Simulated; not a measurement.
Input:

Input:
```yaml
crystal:
  lattice:
    - [-1.51, 1.51, 1.51]
    - [1.51, -1.51, 1.51]
    - [1.51, 1.51, -1.51]
  atoms:
    - { symbol: V, position: [0.0, 0.0, 0.0], spin: 2.0 }
kpoints:
  mp_grid: { grid: [15, 15, 15] }
basis: { xc_grid: 2 }
hamiltonian:
  xc: pbe
  pseudopotentials: { paw: { folder: ./paw }, kind: paw }
magnetization: { spin_polarized: true }
scf:
  occupations: { method: gaussian, width: 0.1 }
relax:
  f_tol: 0.02
  max_steps: 150
  cell: {}
output: { eigenvalues: true, populations: true }
```

Output (shortened):

```
Pseudopotential: V, paw, valence charge 13
Functional definition: PBE
Crystal: 1 atoms, lattice volume = 13.772 Å³
Basis set: ecut = 420 eV, 249 PW (Γ), exchange–correlation on 36×36×36 points (8 copies of the dense FFT grid, shifted against one another)
Bands: 12, of which v1, the nominal top of the filled ones, is band 7 counted from 1 (6 counted from 0)
Symmetry: 48 space group operations
Space group: Im-3m (ITA 229), of the structure as read, at distance tolerance 2.4e-5 Å
k-points: 120 of 3375
Starting moments: Σ|m| = 2 μB on 1 of 1 site
Mixer restart at iter 1: flushing history
Mixer restart at iter 3: flushing history
WARN: the starting moments were not kept: the SCF closed with an absolute magnetisation of 1.3e-6 μB, where they sum to 2 μB in size (1 site) …
SCF 1 converged in 12 iterations: F = -2912.414963 eV  dr2 = 5.64e-12
relax step   1: F+E_penalty+E_count = -2912.41496305 eV  Δ(F+E_penalty+E_count) = +0.000e0 eV  max|allowed force component| = 0.000e0 eV/Å  Δτ_max = 0.0000 Å  P = -4.201 GPa  Ω = 13.772 Å³  (12 SCF iters, dr2 threshold 1.00e-7 eV, accepted)
Crystal: 1 atoms, lattice volume = 13.400 Å³
Starting moments: Σ|m| = 2 μB on 1 of 1 site; this step starts from the density that it was given
Mixer restart at iter 4: flushing history
Mixer restart at iter 5: flushing history
the starting moments were not kept: the SCF closed with an absolute magnetisation of 3.7e-6 μB, where they sum to 2 μB in size (1 site) …
SCF 2 converged in 11 iterations: F = -2912.419696 eV  dr2 = 4.27e-13
relax step   2: F+E_penalty+E_count = -2912.41969590 eV  Δ(F+E_penalty+E_count) = -4.733e-3 eV  max|allowed force component| = 0.000e0 eV/Å  Δτ_max = 0.0000 Å  P = +0.607 GPa  Ω = 13.400 Å³  energy of the carried Pulay correction = +4.284e-4 eV  (11 SCF …
Crystal: 1 atoms, lattice volume = 13.446 Å³
the starting moments were not kept: the SCF closed with an absolute magnetisation of 2.8e-6 μB, where they sum to 2 μB in size (1 site) …
SCF 3 converged in 8 iterations: F = -2912.419726 eV  dr2 = 4.49e-11
relax step   3: F+E_penalty+E_count = -2912.41972587 eV  Δ(F+E_penalty+E_count) = -2.997e-5 eV  max|allowed force component| = 0.000e0 eV/Å  Δτ_max = 0.0000 Å  P = -0.023 GPa  Ω = 13.446 Å³  energy of the carried Pulay correction = +3.749e-4 eV  (8 SCF iters, …
Crystal: 1 atoms, lattice volume = 13.446 Å³
the starting moments were not kept: the SCF closed with an absolute magnetisation of 3.5e-9 μB, where they sum to 2 μB in size (1 site) …
SCF 4 converged in 8 iterations: F = -2912.419337 eV  dr2 = 1.78e-13
relax step   4: F+E_penalty+E_count = -2912.41933688 eV  Δ(F+E_penalty+E_count) = +3.890e-4 eV  max|allowed force component| = 0.000e0 eV/Å  Δτ_max = 0.0000 Å  P = -0.021 GPa  Ω = 13.446 Å³  stress off target by 2.05e-2 GPa  SCF on the basis re-selected at …
the relaxation's final electronic state is not compared with the one that a single-point calculation of its input finds at the relaxed geometry …
SCF converged after 8 iterations
Magnetization:  0.0000 μB (6.5000 up, 6.5000 down)
Absolute magnetization: 0.0000 μB (∫|ρ↑−ρ↓|, with the PAW one-centre terms)
Spin contamination: 0.0000 ħ² per cell (⟨S²⟩ above its minimum at these occupations)
Per-site moments (μB) at R_I (Å): [(-2.6741611906657773e-9, 1.0702633203707166)]
Free energy (F): -2912.419337 eV
Harris-Foulkes:  -2912.419337 eV  (|F-HF|=9.09e-13)
Internal energy: -2912.412395 eV  (E = F + TS)
E sigma→0 (E₀):  -2912.415866 eV
Entropy (-TS):   -0.006941 eV (-6.941 meV/atom)
Fermi energy:    16.603508 eV
--- Per-component energies (eV) ---
  E_band       = -143.519307
  E_kinetic    = 295.780548
  E_local      = -979.253043  (includes V_loc(G=0)·N_el)
  E_nonlocal   = 81.531445
  E_hartree    = 408.066229
  E_xc         = -115.204221
  E_vxc        = -145.762468  (∫ρ·V_xc dr)
  E_paw        = -1125.307264  (= ΣΔE_a)
  E_vpaw       = -211.949173  (= ΣTr[D̂ρ^β])
  E_aug_tail   = 0.000911  (compensation charges beyond the density's cutoff)
  E_ewald      = -1478.026999
  E_smearing   = -0.006941  (= −TS)
  E_closure    = 0.000000  (closes the sum)
  Σ components = -2912.419337   (vs F -2912.419337, Δ=0.00e0)
--- Forces (eV/Å), atoms counted from 1 ---
  atom   1  V      0.00000000     0.00000000     0.00000000
  max |Σ_I F_I| component: 0.0 eV/Å
--- Stress (GPa, compression-positive) ---
       -0.020514       0.000000       0.000000
        0.000000      -0.020514       0.000000
        0.000000       0.000000      -0.020514
  P = ⅓ Tr σ = -0.0205 GPa (-0.205 kbar)
--- Band table (eV; the first three rows and the last of 240) ---
  k-point 0 ↑: bands = ["-47.0913", "-20.3866", "-20.3866", "-20.3866", "9.9954", "17.0111", "17.0111", "17.0111", "19.0311", "19.0311", "37.1542", "37.1542"]
  k-point 1 ↑: bands = ["-47.0828", "-20.4277", "-20.3991", "-20.3869", "10.1751", "16.9345", "16.9946", "17.1400", "18.9435", "19.0365", "36.8122", "37.1173"]
  k-point 2 ↑: bands = ["-47.0587", "-20.5428", "-20.4344", "-20.3877", "10.6924", "16.7237", "16.9116", "17.5149", "18.7655", "19.0560", "35.8065", "36.8222"]
  k-point 119 ↓: bands = ["-46.7573", "-21.0075", "-20.9997", "-20.9997", "13.6397", "13.6430", "20.1977", "20.1977", "20.2988", "26.4239", "27.0526", "27.0526"]
--- Relaxed structure (3 steps of the walk, 3 accepted, 1 SCFs on fresh bases) ---
  F+E_penalty+E_count = -2912.41933688 eV   max|allowed force component| = 0.000e0 eV/Å   (the final SCF, on the basis selected at the relaxed cell)
  cell:  # Å, volume = 13.4455 Å³
    - [-1.4979801602904628, 1.4979801602904628, 1.4979801602904628]
    - [1.4979801602904628, -1.4979801602904628, 1.4979801602904628]
    - [1.4979801602904628, 1.4979801602904628, -1.4979801602904628]
  atoms:
    - { symbol: V, position: [0.0, 0.0, 0.0] }
--- Löwdin populations: 1 site ---
  site symbol       q [e]    m [muB]
     0      V     12.8571     0.0000
  spilling = 0.010993 (of n_electrons = 13.000000)
```

Cost: around 23 core-seconds (rough) on shared cores.

The PBE relaxation kept the symmetry of its start. The workflow began spin-polarised and lost its moments.

Potentials: the earlier of the program's two PAW sets.

The program is a plane-wave DFT code.
